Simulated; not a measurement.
# ZnAgF3 at 6.4 GPa (stress–strain coefficients): relaxed-ion elastic tensor

Computed with DFT PBEsol, scalar-relativistic, plane waves, PAW. Settings: 420 eV plane-wave cutoff, Γ-centred 8×8×8 mesh, fixed occupations. No spin polarisation.

The cell is fixed (symmetry leaves no force on the atoms) and stands under 6.4 GPa:
```
Ag Zn F
1.0
     3.90900    0.00000    0.00000
     0.00000    3.90900    0.00000
     0.00000    0.00000    3.90900
Ag Zn F
1 1 3
Direct
  0.00000 0.00000 0.00000
  0.50000 0.50000 0.50000
  0.50000 0.50000 0.00000
  0.50000 0.00000 0.50000
  0.00000 0.50000 0.50000
```

The cell is the ideal cubic perovskite prototype; whether it is the stable structure of this composition wasn't checked.

Q: Give the relaxed-ion elastic constants (GPa, Voigt order xx yy zz yz xz xy, on the axes of the cell above).

A:
C11 = 198.8, C12 = 86.3, C13 = 86.3, C22 = 198.8, C23 = 86.3, C33 = 198.8, C44 = 19.6, C55 = 19.6, C66 = 19.6 GPa; the others vanish.

Q: Is the crystal stable against homogeneous strain?

A: Yes: the least eigenvalue of the tensor is 19.6 GPa.

Q: And the moduli of a polycrystal (Hill averages)?

A: B = 124 GPa, G = 30 GPa, E = 84 GPa, ν = 0.39.

Symmetry holds off the tilts and polar distortions that many cubic perovskites undergo.

Cost: 1 run of about 0.45 core-minutes, on Intel Xeon Platinum 8559C (Emerald Rapids) (shared hosts).